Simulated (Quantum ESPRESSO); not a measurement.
Field gradients of Na$_{2}$Te from the PAW reconstruction of the field gradient on a scalar-relativistic PBE ground state (a modified build of Quantum ESPRESSO, JTH datasets). The input of pw.x:

```
&CONTROL
  calculation = 'scf'
  prefix = 'x'
  pseudo_dir = './pseudo'
  outdir = './out'
  tprnfor = .true.
/
&SYSTEM
  ibrav = 0
  nat = 3
  ntyp = 2
  ecutwfc = 60
  ecutrho = 240
  occupations = 'fixed'
  nbnd = 16
/
&ELECTRONS
  conv_thr = 1e-11
/
ATOMIC_SPECIES
Na 22.990 Na.GGA_PBE-JTH.UPF
Te 127.600 Te.GGA_PBE-JTH.UPF
CELL_PARAMETERS angstrom
    0.000000000000     3.596650200000     3.705639600000
    3.596650200000     0.000000000000     3.705639600000
    3.596650200000     3.596650200000     0.000000000000
ATOMIC_POSITIONS crystal
Na     0.250000000000     0.250000000000     0.250000000000
Na     0.750000000000     0.750000000000     0.750000000000
Te     0.000000000000     0.000000000000     0.000000000000
K_POINTS automatic
5 5 5 0 0 0
```
The cell was made here from a computed Materials Project entry: strained by +2 % along the cube axis and by -1 % across it, atoms relaxed (PBE without dispersion, pw.x of Quantum ESPRESSO, symmetry kept). The parent is Na2Te in Fm-3m; whether this form has been observed was not checked. Stability against distortions was not tested.

Vzz is the sum of three terms, each taken along its main axis: the smooth valence density, the ions (nucleus and frozen core) with the augmentation charges of all other spheres, and the all-electron minus smooth density in the atom's own sphere. The split hangs on the datasets.  Cores are frozen. Te had no test against all-electron runs. Spin–orbit coupling is left out, a limit on Te.

```
site         smooth valence density  ions and other spheres  own sphere  Vzz (a.u.)
-----------  ----------------------  ----------------------  ----------  ----------
Te (atom 3)                  -0.004                   0.006           …           …
```

Question: Complete the blanks.

Answer: 
- Te (atom 3), own sphere: 0.133
- Te (atom 3), Vzz (a.u.): 0.134
